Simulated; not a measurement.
Na$_{2}$Se (anti-fluorite)

```
Na2Se
1.0
    0.00000     3.38604     3.38604
    3.38604     0.00000     3.38604
    3.38604     3.38604     0.00000
Na Se
2 1
Cartesian
  1.69302   1.69302   1.69302
  5.07906   5.07906   5.07906
  0.00000   0.00000   0.00000
```

The slice is a {110} plane (indices of the conventional cell) through the point (0.750, 0.750, 0.750) (fractional), spanned by u = [100] and v = [1 -1 -1] in vectors of this cell: u (4.79 Å) and v (6.77 Å, at 90° to u). It covers one period; positions are fractions (u, v).

Level of theory: PBEsol (plane waves to 420 eV, PAW, scalar-relativistic). k mesh 9×9×9. Near the nuclei the fields are pseudised (PAW); where an atom keeps semicore shells as valence, they peak there. Na2Se was relaxed with its symmetry unable to fall.

Three fields on this plane, each scaled to ten steps between its own extremes (0 low, 9 high; the total valence density on a logarithmic scale, the potential cut 8 eV below its top; x marks points blanked near nuclei; v = 0 in the bottom row):

Map A
```
|xxxxx00378888887300xxxx|
|xxxxx02689999998620xxxx|
|xxxx0058999999998500xxx|
|xxx003899xxxxxx998300xx|
|00002799xxxxxxxx9972000|
|00026999xxxxxxxx9996200|
|0014899xxxxxxxxxx998410|
|0025899xxxxxxxxxx998520|
|0014899xxxxxxxxxx998410|
|00026999xxxxxxxx9996200|
|00002799xxxxxxxx9972000|
|xxx003899xxxxxx998300xx|
|xxxx0058999999998500xxx|
|xxxxx02689999998620xxxx|
|xxxxx00378888887300xxxx|
|xxxxx00146777764100xxxx|
|xxxxx00024555542000xxxx|
|xxxxx00012233221000xxxx|
|xxxx0000001111000000xxx|
|xxx000000000000000000xx|
|00000000000000000000000|
|00000000000000000000000|
|00000000000000000000000|
|00000000000000000000000|
|00000000000000000000000|
|00000000000000000000000|
|00000000000000000000000|
|xxx000000000000000000xx|
|xxxx0000001111000000xxx|
|xxxxx00012233221000xxxx|
|xxxxx00024555542000xxxx|
|xxxxx00146777764100xxxx|
```

Map B
```
|xxxxx65566677666556xxxx|
|xxxxx66677888877666xxxx|
|xxxx6667899999987666xxx|
|xxx666789xxxxxx987666xx|
|55556789xxxxxxxx9876555|
|44456789xxxxxxxx9876544|
|3445679xxxxxxxxxx976544|
|3445689xxxxxxxxxx986544|
|3445679xxxxxxxxxx976544|
|44456789xxxxxxxx9876544|
|55556789xxxxxxxx9876555|
|xxx666789xxxxxx987666xx|
|xxxx6667899999987666xxx|
|xxxxx66677888877666xxxx|
|xxxxx65566677666556xxxx|
|xxxxx54455555555445xxxx|
|xxxxx54344444444345xxxx|
|xxxxx43333333333334xxxx|
|xxxx5322222222222235xxx|
|xxx542211111111112245xx|
|55433211111111111123445|
|44332221100000011223334|
|33332211000000001122333|
|33332211100000011122333|
|33332211000000001122333|
|44333221100000011222334|
|55443211111111111123345|
|xxx542211111111112245xx|
|xxxx5322222222222235xxx|
|xxxxx43333333333334xxxx|
|xxxxx54344444444345xxxx|
|xxxxx54455555555445xxxx|
```

Map C
```
|xxxxx46899999999864xxxx|
|xxxxx57888777788875xxxx|
|xxxx4677652002567764xxx|
|xxx467763xxxxxx367764xx|
|44567763xxxxxxxx3677654|
|66778750xxxxxxxx0578776|
|7788874xxxxxxxxxx478887|
|7888874xxxxxxxxxx478888|
|7788874xxxxxxxxxx478887|
|66778750xxxxxxxx0578776|
|44567763xxxxxxxx3677654|
|xxx467763xxxxxx367764xx|
|xxxx4677652002567764xxx|
|xxxxx57888777788875xxxx|
|xxxxx46899999999864xxxx|
|xxxxx36899999999863xxxx|
|xxxxx46889999998864xxxx|
|xxxxx46889999998864xxxx|
|xxxx3578899999988753xxx|
|xxx356789999999987653xx|
|44566788999999998876654|
|66677889999999999887766|
|77788899999999999988877|
|77888999999999999998887|
|77788899999999999988877|
|66677889999999999887766|
|44566788999999998876654|
|xxx356789999999987653xx|
|xxxx3578899999988753xxx|
|xxxxx46889999998864xxxx|
|xxxxx46889999998864xxxx|
|xxxxx36899999999863xxxx|
```

Assign the maps to these fields: electron localisation function (ELF); valence electron density; electrostatic potential energy of an electron, from the cell's mean.

A is the electron localisation function (ELF); B is the valence electron density; C is the electrostatic potential energy of an electron, from the cell's mean.
